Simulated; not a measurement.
Mg$_{3}$Ga$_{7}$Co$_{2}$ in space group C2/c (No. 15; Pearson symbol mS48), plane-wave PAW r²SCAN, all energies at zero smearing, with the estimated change up to a 700 eV cutoff added, with one set of potentials and settings (totals compare only within such a set). Cell of 24 atoms (6 Mg, 14 Ga, 4 Co): -85153.343 eV.

```json
[
 {"element": "Mg", "reference phase": "P6_3/mmc, 2 atoms in the cell", "E (eV/atom)": "-1926.4086"},
 {"element": "Ga", "reference phase": "Cmce, 4 atoms in the cell", "E (eV/atom)": "-3790.2689"},
 {"element": "Co", "reference phase": "Fm-3m, 1 atoms in the cell, spin-polarised", "E (eV/atom)": "-5131.5584"}
]
```

Formation energy per atom, worked out: (-85153.343 − 6×(-1926.4086) − 14×(-3790.2689) − 4×(-5131.5584))/24 = -0.204 eV/atom (-20 kJ per mol of atoms), at 0 K, without zero-point energy or fitted corrections.

The workflow started from a Materials Project entry (that database holds measured and hypothetical structures alike); the Crystallography Open Database copy checked does not list it. Whether it is the stable phase at ambient conditions was not checked. The cell was relaxed with r²SCAN under the symmetry of its start; whether a distortion lowers the energy is not shown. No spin polarisation was allowed. The references are the lowest solids computed at this level, not always the standard phases.

Potentials: the later of the program's two PAW sets.
